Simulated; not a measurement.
Consider the following.

Starting cell, hypothetical SnO$_{2}$ (space group P4_2/nmc):

```
CELL_PARAMETERS angstrom
      3.55777     0.00000     0.00000
      0.00000     3.55777     0.00000
      0.00000     0.00000     5.40266
ATOMIC_POSITIONS crystal
  Sn 0.00000 0.00000 0.00000
  Sn 0.50000 0.50000 0.50000
  O  0.00000 0.50000 0.18202
  O  0.00000 0.50000 0.68202
  O  0.50000 0.00000 0.31798
  O  0.50000 0.00000 0.81798
```

The atoms are displaced by Q × the pattern below (from a DFPT mode at Γ, largest move 1; Q in Å), at fixed cell.

```json
[
 {"atom": "O3", "x": "0.000", "y": "0.000", "z": "-1.000"},
 {"atom": "O4", "x": "0.000", "y": "0.000", "z": "-1.000"},
 {"atom": "O5", "x": "0.000", "y": "0.000", "z": "1.000"},
 {"atom": "O6", "x": "0.000", "y": "0.000", "z": "1.000"}
]
```

Atoms not listed stay in place.

Computed with PBEsol (plane waves to 420 eV, PAW, scalar-relativistic). k mesh 9×9×6 (Γ-centred), Fermi-Dirac smearing 0.05 eV. E stands for the smeared free energy. SnO2 was placed on the given prototype; in this space group it isn't among the measured cells at hand, so it is a hypothetical phase, unless it forms under other conditions; the measured ambient cells at hand have space group No. 136. SnO2 was relaxed with its symmetry unable to fall. The zero of ΔE is the undisplaced structure.

The scan covers Q from -0.100 to 0.100 Å in 13 points.

### Question
Is the energy the same for displacements of ±0.100 Å, and if not, which side lies higher?

### Answer
Not even: the positive side lies higher at ±0.100 Å.

### Question
What is the energy change at Q = 0.100 Å?

### Answer
166.2 meV/cell.

### Question
What harmonic wavenumber does the curvature at Q = 0 give?

### Answer
365 cm⁻¹.

(For displaced atoms, the force is minus the slope of the energy, and its curvature is a force constant, which sets phonon frequencies.)
